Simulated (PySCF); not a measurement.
## What different calculations give for C4H7FO (SMILES C[C@@]1(F)CCO1)

```tsv
quantity	value	level	conditions
dipole moment	2.59 D	B3LYP/def2-TZVP, PySCF	[1]
dipole moment	2.41 D	PBE/def2-TZVP, PySCF	[1]
highest occupied level	-7.83 eV	B3LYP/def2-TZVP, PySCF	[1]
highest occupied level	-6.44 eV	PBE/def2-TZVP, PySCF	[1]
mean static polarisability	50.7 bohr³	B3LYP/def2-TZVP, PySCF	[1]
mean static polarisability	52.3 bohr³	PBE/def2-TZVP, PySCF	[1]
orbital gap	8.71 eV	B3LYP/def2-TZVP, PySCF	[1]
orbital gap	6.86 eV	PBE/def2-TZVP, PySCF	[1]
```

[1] gas phase, geometry r2SCAN-D4/def2-SVP.

Each value carries the errors of the level beside it; levels differ from row to row.
